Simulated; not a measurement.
Level of theory: DFT PBE, scalar-relativistic, plane waves, PAW. Settings: cutoff 420 eV, Γ-centred meshes spaced at most about 0.3 Å⁻¹, and about 0.25 Å⁻¹ or finer for metals (2π included), Gaussian smearing. No spin polarisation.

All energies are static (0 K, no zero-point motion).

Two forms of ScTeI2 were relaxed alike.

A.

```
CELL_PARAMETERS angstrom
5.66224 0.00000 0.00000
-2.83112 4.90365 0.00000
0.00000 0.00000 5.51954
ATOMIC_POSITIONS crystal
Sc 0.00000 0.00000 0.00000
Te 0.00000 0.00000 0.50000
I 0.33333 0.66667 0.00000
I 0.66667 0.33333 0.00000
```

B.

```
CELL_PARAMETERS angstrom
3.82580 0.00000 0.00000
0.00000 3.82580 0.00000
0.00000 0.00000 10.69356
ATOMIC_POSITIONS crystal
Sc 0.50000 0.50000 0.50000
Te 0.00000 0.00000 0.00000
I 0.00000 0.50000 0.31045
I 0.50000 0.00000 0.68955
```

Task: Which would you expect to be lower, and how large is the difference?

Result: A is lower, by 173 meV/atom. A has space group P6/mmm (No. 191), 38.3 Å³/atom and no gap on its mesh; B has space group P-4m2 (No. 115), 39.1 Å³/atom and no gap. Counting I or Te atoms around Sc (for each partner element, those within 1.25 times its shortest distance or 1.15 times the sum of covalent radii, where it is the nearest in units of that sum or under 1.3; a plus sign parts groups by distance over the sum of covalent radii), A has Sc 2+6 and B has Sc 4. In A, around Sc lie 2 Te at 2.76 Å and 6 I at 3.27 Å; Te has 2 Sc at 2.76 Å; I is surrounded by 3 I at 3.27 Å and 3 Sc at 3.27 Å. In B, Sc is surrounded by 4 I at 2.79 Å; Te is surrounded by 4 Te at 3.83 Å and 4 I at 3.83 Å; I is surrounded by 2 Sc at 2.79 Å, 4 I at 3.83 Å and 2 Te at 3.83 Å. Both come from invented guesses.

No dispersion correction is applied, so the spacing and binding between layers, chains or molecules are poorly described (P-4m2), and this can change margins and order among such cells. Spin–orbit coupling, which can matter for I and Te, is left out. In P6/mmm, P-4m2 an odd number of electrons in the primitive cell allows no gap without spin; a larger cell or a magnetic state could open one. A magnetic state wasn't ruled out in cells without spin, among them P6/mmm, P-4m2. Cells relaxed within their symmetry can be saddle points.
